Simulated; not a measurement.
**Formation energy of RaTe, relaxed from a wurtzite start to space group P6_3/mmc (read at 0.02 Å)**

The computed numbers are results of PBE, scalar-relativistic (no spin polarisation) in a plane-wave PAW code at 600 eV, Γ-centred 4×4×4 mesh, 0.05 eV Gaussian smearing. The datasets are the program's generated set soft_2.

This is a trial structure: the heavier alkaline earths' oxides and chalcogenides take the rock-salt structure.

It takes space group P6_3/mmc (No. 194, hexagonal). Conventional cell: a = 6.136 Å, b = 6.136 Å, c = 7.218 Å, α = 90.00°, β = 90.00°, γ = 120.00°. Ra (site symmetry -6m2) is surrounded by 5 Te at 3.54 to 3.61 Å. Around Te (site symmetry -6m2) lie 5 Ra at 3.54 to 3.61 Å. (Shells end 15 % past the nearest neighbour.)

The elements were computed in their standard states with the same datasets, cutoff and functional (metals past bismuth relaxed, though not below 94.5 % of their measured volumes, the rest of the way estimated from pressure and bulk modulus). Absolute energies hang on the potentials; compare differences alone.

Energy of the relaxed cell (4 atoms, smearing extrapolated to zero): -44682.605 eV. Elements, in eV/atom: Ra -15358.192, Te -6979.959.

**Question.** What is the formation energy?

**Answer.** [-44682.605 − (2 × -15358.192 + 2 × -6979.959)] / 4 = -1.58 eV/atom, or -152 kJ per mole of atoms.

The value is for 0 K, without zero-point energy. A negative value shows stability against the elements alone, not against other compounds or structures.

Bader charges against formal ones: Ra +1.40 (+2), Te −1.40 (−2). The cations give up 70 % of the formal charge; Bader charges stay under formal ones because the anions' density reaches into the cations' basins.

Formal charges Ra²⁺, Te²⁻ balance and leave closed shells on every ion, so a band insulator is expected, and the gap is 2.03 eV.

Semilocal functionals underestimate band gaps, commonly by a third or more. Scalar-relativistic only: spin–orbit splittings of the heavy atoms' levels are missing.

Wall time of the runs with 4 atoms in the input, where recorded: PBE fixed-volume relaxation (7 runs), 24 to 36 s each; PBE single point, 2.6 min. They ran on 2 threads of Arm Neoverse V1. Launch command: `dft run input.yaml --threads 2 --pin off --max-ram 3072MiB --backend cpu --events-out ev --progress --plain --runs-dir out`. Each time covers all that its run computed. The hosts were shared with other jobs. The program was a development build.
